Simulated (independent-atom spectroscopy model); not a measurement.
Model calculation of the specular X-ray reflectivity by Parratt recursion with Névot-Croce roughness and Henke factors; no beam divergence or background; θ is the grazing angle of incidence, not 2θ. Photon energy 8047.8 eV (λ = 1.5406 Å).

Task: A film of TiSi₂ lies on Si (density 2.33 g/cm³, roughness 0.17 nm). What thickness, density and surface roughness give this curve?

```
θ (°)  log₁₀ R
 0.07    -0.01
 0.09    -0.01
 0.11    -0.02
 0.13    -0.02
 0.15    -0.03
 0.17    -0.03
 0.19    -0.04
 0.21    -0.05
 0.23    -0.06
 0.25    -0.09
 0.27    -0.15
 0.29    -0.46
 0.31    -0.83
 0.33    -0.84
 0.35    -1.39
 0.37    -1.44
 0.39    -1.28
 0.41    -1.50
 0.43    -2.00
 0.45    -1.93
 0.47    -1.73
 0.49    -1.82
 0.51    -2.21
 0.53    -2.48
 0.55    -2.20
 0.57    -2.09
 0.59    -2.25
 0.61    -2.66
 0.63    -2.79
 0.65    -2.50
 0.67    -2.40
 0.69    -2.56
 0.71    -2.95
 0.73    -3.10
 0.75    -2.79
 0.77    -2.67
 0.79    -2.79
 0.81    -3.14
 0.83    -3.39
 0.85    -3.09
 0.87    -2.92
 0.89    -2.98
 0.91    -3.27
 0.93    -3.62
 0.95    -3.39
 0.97    -3.15
 0.99    -3.14
 1.01    -3.36
 1.03    -3.76
 1.05    -3.70
```

Result: The curve was made with thickness 39.8 nm, density 3.82 g/cm³ and roughness 0.17 nm. In a fit the fringe spacing fixes the thickness, the fringe contrast, and the critical angle where the film's is the higher one, the density, and the decay at high angle the roughness. Three successive clear minima on this grid, from 0.83° to 1.03°, give λ/(2Δsin θ) ≈ 44 nm without a refraction correction.
